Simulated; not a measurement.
Settings compared: Be2Ag

Launch command:

```bash
dft run input.yaml --threads 1 --pin off --max-ram 2560MiB --backend cpu --events-out ev --progress --plain --runs-dir out
```

The input file (plane waves):

```yaml
crystal:
  lattice:
    - [-0.01200119, 3.23670331, 3.27015485]
    - [3.16584904, 0.00520876, 3.25294491]
    - [3.13116687, 3.18481119, 0.03988993]
  atoms:
    - { symbol: Ag, position: [0.982161, 0.034712, 0.974055] }
    - { symbol: Ag, position: [0.252897, 0.285922, 0.189444] }
    - { symbol: Be, position: [0.625901, 0.617627, 0.637186] }
    - { symbol: Be, position: [0.108166, 0.651338, 0.60802] }
    - { symbol: Be, position: [0.637759, 0.610162, 0.119658] }
    - { symbol: Be, position: [0.641155, 0.124421, 0.605004] }
kpoints:
  mp_grid: { grid: [5, 5, 5], shift: [0.5, 0.5, 0.0] }
magnetization:
  spin_polarized: false
scf:
  occupations: { method: gaussian, width: 0.0281 }
hamiltonian:
  pseudopotentials: { kind: paw }
  xc: r2scan
basis:
  ecutwfc: 500
output:
  forces: true
  stress: true
  eigenvalues: true
  write_density: true
  write_potential: true
  elf: true
  volumetric_format: npy
```

Origin of the cell: a known structure type with other elements, at an estimated volume, so it need not be a known compound.

Output of this run (shortened):

```
Pseudopotentials: kind: paw
Pseudopotential: Ag, paw, valence charge 19, recommended cutoff 500 eV (meta_gga), Ag.paw
Pseudopotential: Be, paw, valence charge 2, recommended cutoff 500 eV (meta_gga), Be.paw
Functional definition: r2SCAN
  exchange = r2scan_x(k0 = k0, k1 = k1, a1 = a1)
  correlation = r2scan_c
Crystal: 6 atoms, lattice volume = 65.601 Å³
Basis set: ecut = 500 eV, 1679 PW (Γ), exchange–correlation on 144×144×144 points (64 copies of the dense FFT grid, shifted against one another)
Bands: 29, of which v1, the nominal top of the filled ones, is band 23 counted from 1 (22 counted from 0)
Symmetry: 1 space group operations
Space group: P1 (ITA 1), of the structure as read, at distance tolerance 4.0e-5 Å
[… 7 lines left out …]
Initial density: superposition of atomic densities (neutral atoms: chi_scale 0, normalization atom), corrected by the library's trained network
Functional: x = r2scan, c = r2scan; τ floored in thin density (d = 2e-4 eV/Å³)
SCF iter   1: F=—  HF=-15580.762186 eV  Δρ=7.47e-3  dr2=4.78e-2  dr2_τ=8.62e-2  defer=1
SCF iter   2: F=—  HF=-15580.796952 eV  Δρ=6.84e-3  dr2=2.45e-2  dr2_τ=2.28e-3  defer=83
SCF iter   3: F=—  HF=-15580.791484 eV  Δρ=2.29e-3  dr2=1.53e-3  dr2_τ=7.63e-5  defer=83
SCF iter   4: F=—  HF=-15580.791807 eV  Δρ=3.03e-4  dr2=8.27e-5  dr2_τ=4.26e-6  defer=83
SCF iter   5: F=—  HF=-15580.791809 eV  Δρ=2.06e-4  dr2=3.09e-5  dr2_τ=2.13e-6  defer=83
SCF iter   6: F=—  HF=-15580.791808 eV  Δρ=1.21e-4  dr2=1.10e-5  dr2_τ=7.21e-7  defer=83
SCF iter   7: F=—  HF=-15580.791806 eV  Δρ=5.80e-5  dr2=2.36e-6  dr2_τ=6.21e-8  defer=83
SCF iter   8: F=—  HF=-15580.791806 eV  Δρ=1.66e-5  dr2=1.92e-7  dr2_τ=5.51e-9  defer=83
SCF iter   9: F=-15580.791806 eV  HF=-15580.791806 eV  Δρ=2.20e-6  dr2=3.25e-9  dr2_τ=1.17e-10
SCF 1 converged in 9 iterations: F = -15580.791806 eV  dr2 = 3.25e-9
SCF converged after 9 iterations
Free energy (F): -15580.791806 eV
Harris-Foulkes:  -15580.791806 eV  (|F-HF|=1.76e-9)
Internal energy: -15580.791314 eV  (E = F + TS)
E sigma→0 (E₀):  -15580.791560 eV
Entropy (-TS):   -0.000492 eV (-0.082 meV/atom)
Fermi energy:    13.172983 eV
--- Per-component energies (eV) ---
  E_band       = -636.675104
  E_kinetic    = 1132.112037
  E_local      = -6117.070481  (includes V_loc(G=0)·N_el)
  E_nonlocal   = 173.889320
  E_hartree    = 2799.887798
  E_xc         = -433.263933
  E_vxc        = -617.649315  (∫ρ·V_xc dr)
  E_paw        = -8082.531405  (= ΣΔE_a)
  E_vpaw       = -850.122022  (= ΣTr[D̂ρ^β])
  E_aug_tail   = 0.000126  (compensation charges beyond the density's cutoff)
  E_vtau       = 42.391263  (kinetic-family band-sum trace: ∫τ·v_τ [+ j·A + Jᵃ·Aᵃ] dr)
  E_ewald      = -5052.748047
  E_core_change = -1.066730  (= ΣΔE_core)
  E_smearing   = -0.000492  (= −TS)
  Σ components = -15580.791806   (vs F -15580.791806, Δ=0.00e0)
--- Forces (eV/Å), atoms counted from 1 ---
  atom   1  Ag    -0.556303     0.479165    -0.071075
  atom   2  Ag     0.566155     0.693554    -0.630768
  atom   3  Be    -0.259016    -0.820484     0.250764
  atom   4  Be    -0.615692     0.454122     0.311262
  atom   5  Be     0.456037    -0.410096     0.333853
  atom   6  Be     0.408811    -0.396278    -0.194026
  max |Σ_I F_I| component: 1.62e-5 eV/Å
--- Stress (GPa, compression-positive) ---
        2.021330      -0.385138      -0.546860
       -0.385138       0.728700      -1.240021
       -0.546860      -1.240021      -0.808549
  P = ⅓ Tr σ = 0.6472 GPa (6.472 kbar)
```

The same input was run again with these changes:

1. `scf.occupations.method` gaussian → methfessel_paxton; `scf.occupations.width` 0.0281 → 0.2; `hamiltonian.hubbard` default → { sites: [{ species: Ag, l: d, u_eff: 2.0 }], double_counting: fll }; `magnetization` { spin_polarized: false } → { spin_polarized: true } (starts: random); typed moments: Ag1 -4, Ag2 1, Be3 -0.5, Be4 -0.5, Be5 2, Be6 2
2. `hamiltonian.hubbard` default → { sites: [{ species: Ag, l: d, u_eff: 4.0 }], double_counting: fll }
3. `basis.xc_grid` default → 1; `accuracy` default → low
4. `scf.occupations.width` 0.0281 → 0.2; `hamiltonian.xc` r2scan → lda

| run | end | SCF iterations | P (GPa) | max force component (eV/Å) | moment (μB) | ΔE(σ→0) (meV/atom) |
| --- | --- | --- | --- | --- | --- | --- |
| base | converged | 9 | 0.65 | 0.820 | – | 0 |
| 1 | converged | 20 | 1.27 | 0.822 | 0.00 | – |
| 2 | converged | 9 | 1.89 | 0.826 | – | – |
| 3 | converged | 9 | 0.64 | 0.815 | – | 0.17 |
| 4 | converged | 7 | -6.28 | 0.700 | – | – |

Energies are compared only where functional, datasets, charge and starting cell are the same.

Not properties of the system: run 1 (too coarse or loose: `scf.occupations.width` = 0.2), run 4 (too coarse or loose: `scf.occupations.width` = 0.2).

Caveats of the base run: the k mesh is coarse if the cell is a metal.

Run 1: a starting moment was lost; wide smearing.
Run 4: wide smearing.

Time of the base run: 34 s on 1 thread of Arm Neoverse V2 (shared host), peak memory 0.53 GiB, from the program's own first density.
